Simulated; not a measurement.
Ti2N: computed property card

Ti2N:
```yaml
crystal:
  lattice:
    - [4.90221, 0.00000, 0.00000]
    - [0.00000, 4.90221, 0.00000]
    - [0.00000, 0.00000, 3.00341]
  atoms:
    - { symbol: Ti, position: [0.79714, 0.20286, 0.50000] }
    - { symbol: Ti, position: [0.20286, 0.79714, 0.50000] }
    - { symbol: Ti, position: [0.29714, 0.29714, 0.00000] }
    - { symbol: Ti, position: [0.70286, 0.70286, 0.00000] }
    - { symbol: N, position: [0.50000, 0.50000, 0.50000] }
    - { symbol: N, position: [0.00000, 0.00000, 0.00000] }
```

Space group P4_2/mnm (No. 136), anti-rutile; conventional cell a = b = 4.902 Å, c = 3.003 Å, α = β = γ = 90.00°.

Method: plane-wave PAW PBEsol. Structure relaxed to zero pressure with the same functional. Other levels are named where they apply.

### Cell and energy

* **Volume per atom**: 12.03 Å³
* **Density**: 5.05 g/cm³
* **Formation energy from the elements (no fitted shifts)**: -1.46 eV/atom

### Electronic structure

Electronic character: metallic (no gap)
Density of states at the Fermi level: 0.49 states/eV per atom (mean over ±0.08 eV)

### Mechanics

- Bulk modulus (Birch–Murnaghan fit): 218 GPa
- Pressure derivative B′: 4.3
- Elastic constants (relaxed ions, GPa): C11 = 323, C12 = 206, C13 = 115, C33 = 456, C44 = 149, C66 = 164
- Mechanical stability: stable (all eigenvalues of C positive)
- Hill bulk and shear moduli: 219 and 127 GPa
- Young's modulus: 319 GPa
- Poisson's ratio: 0.26
- Debye temperature from the elastic constants: 723 K

### Phonons

* **Highest zone-centre frequency**: 81.2 meV
* **Zone-centre stability**: no imaginary mode at Γ

The first step of the workflow began from a Materials Project structure, measured or hypothetical; the Crystallography Open Database files this formula in space group No. 136, but the cells were not matched. Whether it is the stable phase at ambient conditions was not checked. The PBEsol relaxation kept the symmetry of its start. No spin polarisation was allowed. As this level gives no gap, shear constants depend on the k-mesh and smearing (Fermi–Dirac, 0.1 eV here). As this level gives no gap, phonon frequencies hold no LO–TO term and depend on the k-mesh and smearing (Fermi–Dirac, 0.1 eV here). The references are the lowest solids computed at this level, not always the standard phases (solids in place of the gases).

Potentials: the later of the program's two PAW sets.
